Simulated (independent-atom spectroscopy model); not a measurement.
## YRh₂: calculated X-ray and electron spectroscopy data

Density 9.325 g/cm³ (from a cell in the Crystallography Open Database); formula mass 295 g/mol; mass fractions Y 30.2 %, Rh 69.8 %.

**Electron backscattering and penetration.** Monte Carlo simulation with 6000 electron tracks, free-atom Dirac elastic cross sections and the Joy-Luo stopping power; no straggling, secondaries or channelling.

Beam tilt 0° from the normal.

```tsv
beam (keV)	backscatter coefficient	mean exit energy / beam energy	depth holding 99 % of tracks (nm)	median deposition depth (nm)	radius holding 90 % of exits (nm)
2	0.36	0.72	32	9.0	15
10	0.38	0.72	330	98	180
15	0.38	0.72	610	190	340
```

**Microprobe k-ratios.** k-ratios are calculated against notional pure-element standards by Monte Carlo with 8000 tracks; absorption is included, secondary fluorescence is not, and H to Be give no line.

Beam 15 keV at normal incidence, take-off angle 52.5°.

| line | mass share (%) | k-ratio | k / mass fraction | escaping fraction | mean depth (nm) |
| --- | --- | --- | --- | --- | --- |
| Y Lα | 30.2 | 0.282 | 0.93 | 0.79 | 180 |
| Rh Lα | 69.8 | 0.631 | 0.90 | 0.81 | 170 |

Of two timed runs behind this (inputs of 6 atoms), the shorter needed 0.52 s of wall time and the longer 0.78 s, on one thread of Intel Xeon at 2.6 GHz (Ice Lake). The hosts were shared, so the times are rough.
